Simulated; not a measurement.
**PaTe in the CsCl-type structure**

The computed numbers are results of PBE, scalar-relativistic (collinear spin) in a plane-wave PAW code at 420 eV, 10×10×10 k-mesh, Gaussian smearing of 0.05 eV. The datasets are the program's generated set soft_2.

```
Pa Te
1.0
     3.73646    0.00000    0.00000
     0.00000    3.73646    0.00000
     0.00000    0.00000    3.73646
Pa Te
1 1
Direct
  0.00000 0.00000 0.00000
  0.50000 0.50000 0.50000
```

This is a trial structure: such lanthanide and actinide compounds mostly take the rock-salt structure.

Magnetic state: ferromagnetic, site spin moments Pa 0.83 μB.

The run above is the reference. The same cell was run again with other input settings; several of them aren't fit for production, so the rows show the settings' effect and aren't properties of the material.

```tsv
keys changed	outcome	ΔE (meV/atom)	P (GPa)	gap on the mesh (eV)	cell moment (μB)	largest force component (eV/Å)	SCF iterations	rough core-seconds	new warnings
none (reference)	converged	0.0	0.0	metal	1.04	0.000	–	–	–
scf.mixing.preconditioner: "none"; scf.occupations.method: "gaussian" → "methfessel_paxton"; scf.occupations.width: 0.05 → 0.005	converged	-0.2	0.0	metal	1.08	0.000	17	7	stability check not made
scf.occupations.width: 0.05 → null; scf.occupations.method: "gaussian" → "tetrahedron_uncorrected"	converged	12.5	0.0	metal	0.88	0.000	19	9	band table not solved further
kpoints.mp_grid.shift: [0.5, 0.5, 0.5]; scf.algorithm: "density_mixing"; basis.xc_grid: 2	converged	2.1	-0.3	metal	0.80	0.000	10	4	–
kpoints.mp_grid.shift: [0.5, 0.5, 0.5]	converged	2.1	-0.3	metal	0.80	0.000	10	3	–
hamiltonian.dispersion: "d3bjatm"; scf.occupations.width: 0.05 → 0.005	converged	–	-3.0	metal	1.08	0.000	14	6	–
```

ΔE is the energy with the smearing extrapolated to zero. It is left out where the change alters the Hamiltonian or the spin treatment. The varied runs start from atomic densities (corrected by the program's trained start where that serves), with the default search for lower states unless a row changes it, while the reference went on from a saved state, so a magnet may end in another state whatever the setting.

Problem. What happens with these changes: scf.eigensolver.kind: "davidson"; basis.precision: "f64"; scf.n_extra_bands: 32; kpoints.mp_grid.shift: [0.5, 0.5, 0.5]?

Solution. outcome converged, ΔE (meV/atom) 2.1, P (GPa) -0.3, gap on the mesh (eV) metal, cell moment (μB) 0.80, largest force component (eV/Å) 0.000, SCF iterations 10, rough core-seconds 9.

The pair part of a dispersion correction pulls inward (a three-body part mostly pushes out), and in metals and ionic crystals with large ions it often overbinds.

3 further runs (cut off, refused for memory, with changed atoms or starts, or in doubt) are left out.

Of the reference: These numbers lack spin–orbit coupling. Site moments are of spin, integrated over atomic spheres.

Hardware used for the timed runs behind this: 2 threads of AMD EPYC 9R45 (Zen 5). The hosts were shared, and the program was a development build.
